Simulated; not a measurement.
**Is this AlTlO2 structure a true minimum?**

The structure comes from a generated guess, relaxed at this level; another structure or a mixture of phases may lie lower.

All numbers below come from DFT PBE, scalar-relativistic, plane waves, PAW. Cutoff 420 eV; k points 6×12×6 on the computed 8-atom cell (Γ-centred); Gaussian smearing, width 0.02 eV; no spin polarisation.

The cell below (8 atoms, space group Pmma (No. 51)) is relaxed within its symmetry.

```xyz
8
Lattice="5.8358 0.0000 0.0000 0.0000 3.1246 0.0000 0.0000 0.0000 6.9293" Properties=species:S:1:pos:R:3 pbc="T T T"
Al    4.3768    0.0000    5.9260
Al    1.4589    0.0000    1.0033
Tl    4.3768    1.5623    2.0709
Tl    1.4589    1.5623    4.8584
O     4.3768    1.5623    5.0096
O     1.4589    1.5623    1.9197
O     0.0000    0.0000    0.0000
O     2.9179    0.0000    0.0000
```

For the test it was strained at random (σ = 1.5 % a component), the atoms were moved at random (σ = 0.05 Å), and all was relaxed again on a coarse 4×2×2 mesh (in the run’s order of axes) with 0.10 eV smearing, with no symmetry imposed.

These runs have no spin–orbit coupling, which can matter for Tl.

Problem. What happens?

Solution. It doesn't return. The energy falls by 66 meV/atom on that mesh, the volume changes by 4.9 %, and the end has space group Cmc2_1 (No. 36) at a loose tolerance. Relaxed again on a 10×6×4 mesh with 0.02 eV smearing, the new structure lies 49 meV/atom below the first (mesh in the axes of the run's cell; the cell below is made exact in the group named). Space group Cmc2_1 (No. 36), orthorhombic, a = 3.140 Å, b = 16.890 Å, c = 5.202 Å. Al has 4 O at 1.79–1.81 Å; Tl is surrounded by 3 O at 2.52–2.60 Å and 1 O at 3.09 Å; O on its first site has 2 Al at 1.81 Å and 1 Tl at 2.52 Å; O on its second site has 2 Al at 1.79 Å and 2 Tl at 2.60 Å.

```
Al Tl O
1.0
     1.57017   -8.44510    0.00000
     1.57017    8.44510    0.00000
     0.00000    0.00000    5.20172
Al Tl O
2 2 4
Direct
  0.05069 0.94931 0.25236
  0.94931 0.05069 0.75236
  0.34106 0.65894 0.23029
  0.65894 0.34106 0.73029
  0.59757 0.40243 0.17156
  0.40243 0.59757 0.67156
  0.04355 0.95645 0.59574
  0.95645 0.04355 0.09574
```

Wall-clock times with 8 atoms in the input, where recorded: PBE single point, 1 s; PBE cell relaxation (3 runs), 16 s to 2.2 min each. They ran on 4 threads of Arm Neoverse V2. Launch command: `dft run input.yaml --threads 4 --pin off --max-ram 8192MiB --backend cpu --events-out ev --progress --plain --runs-dir out`. The times give a sense of scale, and aren't a controlled comparison. The hosts were shared, so the times are rough. The program was a development build.
